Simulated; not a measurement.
## GaS5: a first pass over candidate cells

All numbers below come from DFT PBE, scalar-relativistic, plane waves, PAW. Each cell gets a short relaxation within its symmetry: 420 eV, a coarse mesh through Γ, smearing of 0.2 eV, at most 16 steps to 0.08 eV/Å and 0.8 GPa. No spin polarisation. Energies are free energies per atom, good to about 0.1 eV/atom between metallic cells, end volumes are rough, and groups of ends are read at 0.1 Å.

The candidates are structure types from databases with the species swapped, cells proposed by chemical analogy and random cells on Wyckoff sites, with guessed sizes.

```
 #                       made from                sites  V start (Å³/atom)
 1           random sites (P6/mmm)      Ga 1a; S 4h, 1b               26.2
 2              MgTi5 cell (P-6m2)  Ga 1a; S 2h, 2g, 1d               28.0
 3             random sites (Cmmm)      Ga 2a; S 8m, 2b               26.7
 4               HfPd5 cell (Cmmm)  Ga 2a; S 4i, 2c, 4j               22.7
 5             random sites (I4mm)      Ga 2a; S 8d, 2a               24.8
 6              Li5Mg cell (P-62m)      Ga 1b; S 3f, 2d               30.4
 7           random sites (I4/mmm)      Ga 2b; S 8i, 2a               28.0
 8              Mg5Pd cell (P-62m)      Ga 1a; S 3g, 2c               26.3
 9             random sites (Immm)      Ga 2a; S 8n, 2b               23.9
10             random sites (I422)      Ga 2a; S 8j, 2b               23.7
11           random sites (I4/mmm)      Ga 2b; S 8h, 2a               27.4
12             random sites (P6mm)      Ga 1a; S 3c, 2b               23.2
13             random sites (P3m1)  Ga 1a; S 3d, 1a, 1b               22.4
14              random sites (R3m)  Ga 3a; S 9b, 3a, 3a               27.2
15      proposed by analogy (I4/m)      Ga 2a; S 8h, 2b               21.7
16           random sites (P4/mmm)      Ga 1b; S 1c, 4j               23.7
17           random sites (I4/mmm)      Ga 2b; S 8g, 2a               24.0
18           random sites (P6/mmm)      Ga 1a; S 3f, 2e               26.9
19              Be5Au cell (F-43m)     Ga 4a; S 16e, 4c               22.9
20             random sites (Cmmm)      Ga 2a; S 8m, 2b               22.7
21           random sites (P6/mmm)      Ga 1b; S 4h, 1a               24.6
22            random sites (P-6m2)      Ga 1e; S 3j, 2i               24.8
23             PrNi5 cell (P6/mmm)      Ga 1a; S 3g, 2c               24.2
24           random sites (P4/mmm)  Ga 1b; S 2e, 2f, 1c               26.0
25              HoCu5 cell (F-43m)     Ga 4a; S 4d, 16e               22.2
26                BiF5 cell (I4/m)      Ga 2a; S 8h, 2b               22.4
27             random sites (Cmmm)  Ga 2a; S 4f, 4e, 2d               26.9
28     proposed by analogy (P-3m1)  Ga 2d; S 3e, 6i, 1a               21.7
29  proposed by analogy (P6_3/mmc)      Ga 2c; S 6h, 4f               21.7
30            random sites (P-6m2)  Ga 1f; S 1d, 3k, 1e               22.0
31             random sites (P6mm)  Ga 1a; S 3c, 1a, 1a               23.0
32       proposed by analogy (I-4)      Ga 2d; S 8g, 2a               21.7
```

Task: Which candidates end lowest after the short relaxation, and how do the others rank?

Result: The lowest end has space group I-4 (No. 82) and 19.5 Å³/atom; only candidate 32 reaches it. The lowest start before relaxing, candidate 28, ends close behind. 4 other ends lie within 0.1 eV/atom of it, so the top isn't resolved yet.

| # | E start (eV/atom) | E end (eV/atom) | end group | V end (Å³/atom) | finished | same end as |
| --- | --- | --- | --- | --- | --- | --- |
| 32 | 0.29 | 0.00 | I-4 | 19.5 | yes | - |
| 27 | 0.56 | 0.06 | Cmmm | 23.1 | yes | - |
| 15 | 0.78 | 0.08 | I4/mmm | 20.1 | yes | - |
| 11 | 0.47 | 0.08 | I4/mmm | 20.0 | yes | 15 |
| 21 | 0.95 | 0.09 | P6/mmm | 20.7 | stopped early | - |
| 26 | 0.77 | 0.10 | I4/m | 21.8 | yes | - |
| 28 | 0.18 | 0.11 | P-3m1 | 23.9 | yes | - |
| 4 | 0.98 | 0.13 | Cmmm | 21.3 | stopped early | - |
| 10 | 0.80 | 0.14 | I422 | 19.6 | yes | - |
| 3 | 0.27 | 0.14 | Cmmm | 20.0 | stopped early | - |
| 1 | 0.42 | 0.14 | P6/mmm | 26.3 | yes | - |
| 9 | 0.39 | 0.17 | Immm | 29.6 | yes | - |
| 20 | 0.72 | 0.18 | P4/mmm | 21.0 | stopped early | - |
| 5 | 4.79 | 0.19 | I4mm | 24.3 | yes | - |
| 17 | 0.71 | 0.21 | I4/mmm | 21.4 | yes | - |
| 2 | 1.43 | 0.23 | P-6m2 | 22.4 | yes | - |
| 31 | 1.25 | 0.30 | P6mm | 30.7 | stopped early | - |
| 16 | 1.22 | 0.31 | P4/mmm | 28.9 | yes | - |
| 8 | 1.22 | 0.31 | P-62m | 23.0 | yes | - |
| 13 | 1.09 | 0.35 | P3m1 | 26.1 | stopped early | - |
| 6 | 1.49 | 0.38 | P-62m | 18.7 | stopped early | - |
| 14 | 0.76 | 0.40 | R3m | 27.9 | yes | - |
| 29 | 0.69 | 0.42 | P6_3/mmc | 28.6 | yes | - |
| 12 | 1.01 | 0.42 | P6mm | 19.7 | stopped early | - |
| 22 | 10.80 | 0.46 | P-6m2 | 41.4 | stopped early | - |
| 24 | 0.48 | 0.47 | P4/mmm | 30.1 | yes | - |
| 7 | 0.69 | 0.47 | I4/mmm | 26.0 | yes | - |
| 23 | 0.79 | 0.49 | P6/mmm | 19.4 | yes | - |
| 30 | 3.66 | 0.63 | P-6m2 | 29.0 | yes | - |
| 18 | 1.07 | 0.63 | P6/mmm | 31.5 | yes | - |
| 19 | 0.94 | 0.74 | F-43m | 19.3 | yes | - |
| 25 | 0.91 | 0.74 | F-43m | 19.2 | yes | 19 |

Energies count from the lowest end; groups are read at 0.1 Å. Cells stopped early, at the step cap or the time limit, are upper bounds. Ends are matched loosely, so a merged end can be a slightly distorted copy, and ends listed apart can be strained forms of one structure.

Weakly bound directions are ill-defined at this level, which has no dispersion term (I4/m), and this can change margins and order among such cells. The runs shown took about 22 CPU minutes on Intel(R) Xeon(R) Platinum 8488C (Sapphire Rapids), a shared host. Some candidate types were left out of the draw beforehand, so a known form may be missing.
